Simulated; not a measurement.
Consider the following.

Si2BN:
```
CELL_PARAMETERS angstrom
      1.54563     0.89237     5.43281
     -1.54563     0.89237     5.43281
      0.00000    -1.78474     5.43281
ATOMIC_POSITIONS crystal
  B  0.01527 0.01527 0.01527
  N  0.11323 0.11323 0.11323
  Si 0.49004 0.49004 0.49004
  Si 0.63149 0.63149 0.63149
```

This is the PBEsol-relaxed structure.

Problem. All from the unnamed program at the PBEsol level (PAW), unless another level is named. Predict the highest zone-centre frequency.

Solution. 760 cm⁻¹.

Problem. And the bulk modulus (Birch–Murnaghan fit)?

Solution. 1300 kbar.

Space group R3m. The start of the workflow was typed in or built on a structure type; neither database checked (COD, Materials Project) lists it. Whether it is the stable phase at ambient conditions was not checked. The cell was relaxed with PBEsol under the symmetry of its start; whether a distortion lowers the energy is not shown. As this level gives no gap, phonon frequencies hold no LO–TO term and depend on the k-mesh and smearing (Fermi–Dirac, 0.1 eV here).

Potentials: the earlier of the program's two PAW sets. The files were generated under PBE; for other functionals the program regenerates the frozen cores, and for LDA and PBEsol the local potential too.
